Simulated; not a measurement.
Crystals of one structure type (rock salt) and one family of elements, relaxed and computed with an electronic-structure code at the PBEsol level (PAW).

| crystal | K_Hill (GPa) | G_Hill (GPa) |
|---|---|---|
| GaSb | 64.8 | 18.3 |
| GaAs | 81.9 | 26.0 |
| AlAs | 89.2 | 38.2 |
| GaP | 99.7 | ? |
| BP | 171 | 57.1 |

### Question
Fit a straight line to ln G against ln K and predict the withheld value.

### Answer
Least squares on the 4 shown rows: ln G = 1.11 × ln K + (-1.590), with a scatter of 15 %. For GaP this gives 33.7. The run itself gave 35.9, within the scatter.

Typed or built starts, not in the databases checked: GaSb, rock salt; GaAs, rock salt; GaP, rock salt; BP, rock salt. Not the usual ambient phase: GaSb, rock salt; GaAs, rock salt; AlAs, rock salt; GaP, rock salt; BP, rock salt. All cells were relaxed under the symmetry of their starts (and spin orders); stability against distortions was not tested throughout. Spin–orbit coupling is left out wherever it is not named.

Potentials: the earlier of the program's two PAW sets. The files were generated under PBE; for other functionals the program regenerates the frozen cores, and for LDA and PBEsol the local potential too.
